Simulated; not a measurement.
Here is the system:

CeN:
Space group Fm-3m (No. 225); a = 4.989 Å, b = 4.989 Å, c = 4.989 Å, α = 90.00°, β = 90.00°, γ = 90.00°

```json
[
 {"atom": "Ce", "site": "4a", "symmetry": "m-3m", "x": "0.0000", "y": "0.0000", "z": "0.0000"},
 {"atom": "N", "site": "4b", "symmetry": "m-3m", "x": "0.5000", "y": "0.5000", "z": "0.5000"}
]
```
(The calculation used a cell of 2 atoms; values per cell refer to that cell.)

This is the PBEsol-relaxed structure.

Question: All from plane-wave PAW PBEsol, unless another level is named. Give the electronic character.

Answer: metallic (no gap).

Question: Give the density of states at the Fermi level.

Answer: 1.4 states/eV per atom (mean over ±0.08 eV).

Question: Give the formation energy from the elements (no fitted shifts).

Answer: -1.55 eV/atom.

Question: And the gap with spin–orbit coupling?

Answer: none (metallic).

The workflow started from an entry of the Crystallography Open Database (COD). Whether it is the stable phase at ambient conditions was not checked. The cell was relaxed with PBEsol under the symmetry of its start; whether a distortion lowers the energy is not shown. The workflow began spin-polarised and lost its moments. The cell computed holds one magnetic atom, so no antiferromagnetic order was within reach. The 4f shell is in the valence. No Hubbard U is applied. The references are the lowest solids computed at this level, not always the standard phases (solids in place of the gases). Spin–orbit coupling is left out wherever it is not named.

Potentials: the later of the program's two PAW sets.
